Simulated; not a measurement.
## A vibration from a frozen displacement in CsAu

Theory: DFT PBEsol, scalar-relativistic, plane waves, PAW. The runs took a 420 eV cutoff, a Γ-centred 8×8×8 mesh and Gaussian smearing (0.05 eV). Spin–orbit coupling is left out, which matters for the heavy elements here. No spin polarisation. Energies are free energies at this smearing, counted from the undisturbed cell; pressure is positive in compression.

The undisturbed cell (relaxed at this level):

```
Cs Au
1.0
     4.16417    0.00000    0.00000
     0.00000    4.16417    0.00000
     0.00000    0.00000    4.16417
Cs Au
1 1
Direct
  0.50000 0.50000 0.50000
  0.00000 0.00000 0.00000
```

Every Cs atom is moved by x along the Cartesian unit vector (-0.577, -0.577, -0.577); the cell and all other atoms stay fixed. The cell's volume is 72.21 Å³; the moved atoms weigh 132.905 u together and the others 196.967 u. Some rows repeat others by symmetry and weren't run.

| x (Å) | ΔE (meV/cell) | total force on the moved atoms along the move (eV/Å) | pressure (GPa) |
| --- | --- | --- | --- |
| -0.2000 | 21.07 | 0.2165 | 0.1525 |
| -0.1750 | 16.03 | 0.1871 | 0.1106 |
| -0.1500 | 11.71 | 0.1587 | 0.0745 |
| -0.1250 | 8.09 | 0.1309 | 0.0441 |
| -0.1000 | 5.16 | 0.1039 | 0.0194 |
| -0.0750 | 2.89 | 0.0774 | 0.0001 |
| -0.0500 | 1.28 | 0.0514 | -0.0136 |
| -0.0250 | 0.32 | 0.0256 | -0.0218 |
| 0.0000 | 0.00 | 0.0000 | -0.0245 |
| 0.0250 | 0.32 | -0.0256 | -0.0218 |
| 0.0500 | 1.28 | -0.0514 | -0.0136 |
| 0.0750 | 2.89 | -0.0774 | 0.0001 |
| 0.1000 | 5.16 | -0.1039 | 0.0194 |
| 0.1250 | 8.09 | -0.1309 | 0.0441 |
| 0.1500 | 11.71 | -0.1587 | 0.0745 |
| 0.1750 | 16.03 | -0.1871 | 0.1106 |
| 0.2000 | 21.07 | -0.2165 | 0.1525 |

Question: What frequency belongs to this motion?

Answer: The force constant is k = −dF/dx = 1.025 eV/Å², from the parabola through x = -0.0250, 0 and 0.0250. In every cell the moved atoms swing against the rest, so the mass is μ = m₁m₂/(m₁ + m₂) = 79.358 u, and ν̃ = 521.5 cm⁻¹ × √(|k|/μ) = 59 cm⁻¹. To first order in x, and within 1 %, the force on every atom lies along the move and, within each of the two groups, in proportion to the atom's mass, so this is itself a mode at the zone centre of this cell, taken without macroscopic field (the transverse frequency in a polar insulator).

Question: How far does the harmonic law reach?

Answer: At x = -0.200 Å, kx²/2 = 20.51 meV against the computed 21.07 meV (+2.8 %): the well is still close to harmonic there.

Timing: 9 of the runs behind this (PBEsol single point; inputs of 2 atoms) needed 2.3 to 7.2 s of wall time each (median 7 s), on one thread (processor not recorded). The program was a development build.
